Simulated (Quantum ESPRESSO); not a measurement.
**Quadrupole interaction in Na$_{2}$Te (changed cell)**

```
Na2Te
1.0
    0.00000     3.59665     3.70564
    3.59665     0.00000     3.70564
    3.59665     3.59665     0.00000
Na Te
2 1
Direct
  0.25000   0.25000   0.25000
  0.75000   0.75000   0.75000
  0.00000   0.00000   0.00000
```
The cell was made here from a computed Materials Project entry: strained by +2 % along the cube axis and by -1 % across it, atoms relaxed (PBE without dispersion, pw.x of a modified build of Quantum ESPRESSO, symmetry kept). The parent is Na2Te in Fm-3m; whether this form has been observed was not checked. Stability against distortions was not tested.

Convention: |Vzz| is the largest principal value, η_Q = (Vxx − Vyy)/Vzz, |C_Q| = |eQVzz/h|. Cores are frozen. Te had no test against all-electron runs. Spin–orbit coupling is left out, a limit on Te.

Quadrupole moments taken as inputs (sizes, barn, from the tables of PySCF and pymatgen): ²³Na 0.104.

What do the calculations give at each independent site (field gradients by a PBE PAW density (pw.x of Quantum ESPRESSO, JTH datasets) with the all-electron reconstruction of Petrilli and co-workers, 30 Ha, k-mesh 5×5×5 through Γ)?


```csv
site,site symmetry,Vzz (10²¹ V/m²),η_Q,∣C_Q∣ (MHz)
"Na (atoms 1, 2)",-4m2,under 0.2,–,under 0.49 (²³Na)
Te (atom 3),4/mmm,1.31,0.00,–
```
